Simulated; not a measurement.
SnGe (Pmma), relaxed with PBE (plane waves, PAW): a = 4.3692 Å, b = 4.4054 Å, c = 6.2622 Å, α = 90.00°, β = 90.00°, γ = 90.00°.

```
Item                  Value
--------------------  -----
ΔH_f (eV/atom)         0.06
B₀ by P(V) fit (GPa)   44.3
```

The same phase is relaxed and computed with PBEsol in the same code. What are the cell and these values now?

a = 4.2996 Å, b = 4.3297 Å, c = 6.1581 Å, α = 90.00°, β = 90.00°, γ = 90.00°.

- ΔH_f (eV/atom) = 0.08
- B₀ by P(V) fit (GPa) = 50.9

Typed or built starts, not in the databases checked: SnGe, Pmma (Ge on 2e, Sn on 2f). All cells were relaxed under the symmetry of their starts (and spin orders); stability against distortions was not tested throughout. Spin–orbit coupling is left out wherever it is not named.

Potentials: the earlier of the program's two PAW sets. The files were generated under PBE; for other functionals the program regenerates the frozen cores, and for LDA and PBEsol the local potential too.

The program is a plane-wave DFT code.

Formation energies count from the lowest solids of the elements computed at the same level, not from gases.
